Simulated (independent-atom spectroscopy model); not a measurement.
# Li₃Ni₅OF₁₁: electron-excited X-ray lines

Material: Li₃Ni₅OF₁₁, density 4.232 g/cm³ (from a DFT-relaxed cell). Calculated thin-foil intensities (RBEB ionisation, xraylib yields and rates) for an ideal detector. Only a fixed set of main lines is modelled (Kα, Kβ; from Sc Lℓ, Lη, Lα, Lβ1-4,6,15, Lγ1-3; from Gd Mα and Mβ, which are rough), and Siegbahn partners within 80 eV are merged at their weighted mean. Lines under 0.5 % are left out.

Conditions: 60 keV beam, spectrum up to 20 keV.

```tsv
energy (keV)	assignment	relative intensity
0.525	O Kα1,2	8.1
0.677	F Kα1,2	100.0
0.743	Ni Lℓ	5.2
0.760	Ni Lη	1.3
0.851	Ni Lα1,2	70.2
0.868	Ni Lβ1	19.3
0.940	Ni Lβ3,4	3.7
7.472	Ni Kα1,2	56.4
8.265	Ni Kβ1,3	7.7
```

No peak is listed for Li: its lines are not excited, lie outside the range or fall under the cut.
